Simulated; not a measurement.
According to DFT-r²SCAN with PAW potentials, C in the cubic phase (Fd-3m; C on 32e) relaxes to a = 7.474 Å.

The Kohn–Sham gap is 2.48 eV (smallest direct gap 2.48 eV). The valence maximum lies at Γ and the conduction minimum on the K–Γ line, 89 % of the way from K (12 equivalent valleys). The screened hybrid HSE06 puts the gap at 3.20 eV.

The bulk modulus is 167 GPa. The relaxed-ion elastic constants in GPa are C11 = 201, C12 = 150, C44 = 71.1. The elastic constants imply a Debye temperature near 790 K.

The start of the workflow was typed in or built on a structure type. Its sites differ from those of the usual phase in this space group: another stacking or structure type. The r²SCAN relaxation kept the symmetry of its start; whether a distortion lowers the energy is not shown.

Potentials: the earlier of the program's two PAW sets. The files were generated under PBE; for other functionals the program regenerates the frozen cores, and for LDA and PBEsol the local potential too.
